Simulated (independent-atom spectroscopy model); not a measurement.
# X-ray reflectivity of Ti / WS₂ / Ir / NbN / InP

Simulated: specular X-ray reflectivity by Parratt recursion with Névot-Croce roughness and Henke factors; no beam divergence or background; θ is the grazing angle of incidence, not 2θ. Photon energy 8047.8 eV; layers from the top.

```
layer  density (g/cm³)  thickness (nm)  roughness of its top (nm)
   Ti             4.27            24.8                       0.15
  WS₂             6.57            13.9                        0.8
   Ir            20.72            24.6                       0.81
  NbN             7.82            22.1                       0.17
  InP             4.81       substrate                       0.52
```

(θ (°), log₁₀ R): (0.060, -0.02), (0.070, -0.02), (0.080, -0.02), (0.090, -0.02), (0.100, -0.03), (0.110, -0.03), (0.120, -0.03), (0.130, -0.04), (0.140, -0.04), (0.150, -0.04), (0.160, -0.05), (0.170, -0.05), (0.180, -0.06), (0.190, -0.06), (0.200, -0.07), (0.210, -0.08), (0.220, -0.08), (0.230, -0.09), (0.240, -0.11), (0.250, -0.12), (0.260, -0.14), (0.270, -0.17), (0.280, -0.22), (0.290, -0.31), (0.300, -0.49), (0.310, -1.01), (0.320, -1.27), (0.330, -0.63), (0.340, -0.47), (0.350, -0.50), (0.360, -0.68), (0.370, -1.14), (0.380, -1.52), (0.390, -0.88), (0.400, -0.63), (0.410, -0.59), (0.420, -0.69), (0.430, -0.90), (0.440, -1.02), (0.450, -0.82), (0.460, -0.61), (0.470, -0.51), (0.480, -0.48), (0.490, -0.52), (0.500, -0.60), (0.510, -0.70), (0.520, -0.75), (0.530, -0.71), (0.540, -0.64), (0.550, -0.61), (0.560, -0.63), (0.570, -0.73), (0.580, -0.92), (0.590, -1.18), (0.600, -1.41), (0.610, -1.44), (0.620, -1.31), (0.630, -1.20), (0.640, -1.16), (0.650, -1.23)

The reflectivity stays below one half from 0.29° on. Away from its ends the grid shows 5 minima deeper than 0.02 in log₁₀ R, and log₁₀ R is -1.2 at 0.65°.
